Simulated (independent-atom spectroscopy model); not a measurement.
# Photoelectron survey of CsEuCl₃

Material: CsEuCl₃, density 3.703 g/cm³ (from a cell in the Crystallography Open Database). Peak areas are calculated for a homogeneous solid (computed cross sections, dipole angular factors, TPP-2M paths, tabulated binding energies of the elements, no chemical shifts). The TPP-2M gap parameter is set to 0, which shortens the paths if the solid is an insulator. Listed are full shells bound by more than 14 eV, with kinetic energy above 150 eV and area above 1 % of the strongest (a doublet is listed only if both partners pass the cuts on binding and kinetic energy, and then whole if its stronger partner passes 1 %); Auger lines and the 2s levels of N, O and F are left out, and shallow levels are bands in real solids.

Conditions: photon energy 1486.7 eV, 54.7° between source and analyser.

```
binding energy (eV)  assignment  relative intensity
               18.0       Cl 3s                 3.7
               22.0       Eu 5p                 5.1
               22.7       Cs 5s                 1.2
               32.0       Eu 5s                 1.8
               77.5    Cs 4d5/2                20.0
               79.8    Cs 4d3/2                13.9
              127.7    Eu 4d5/2                35.7
              133.0    Eu 4d3/2                24.8
              161.3    Cs 4p3/2                15.7
              172.4    Cs 4p1/2                 7.7
              200.0    Cl 2p3/2                27.1
              202.0    Cl 2p1/2                13.8
              232.3       Cs 4s                 6.3
              257.0    Eu 4p3/2                21.7
              270.0       Cl 2s                29.5
              284.0    Eu 4p1/2                 9.9
              360.0       Eu 4s                 8.0
              726.6    Cs 3d5/2                94.4
              740.5    Cs 3d3/2                64.4
             1003.0    Cs 3p3/2                33.7
             1071.0    Cs 3p1/2                14.1
             1127.5    Eu 3d5/2               100.0
             1158.6    Eu 3d3/2                65.3
             1211.0       Cs 3s                 7.5
```

Task: How do the shares of the listed intensity compare with the atomic fractions?

Result: Cs: 44.6 % of the intensity, 20.0 % of the atoms; Eu: 43.5 % of the intensity, 20.0 % of the atoms; Cl: 11.8 % of the intensity, 60.0 % of the atoms. Subshell cross sections and mean free paths differ from peak to peak.
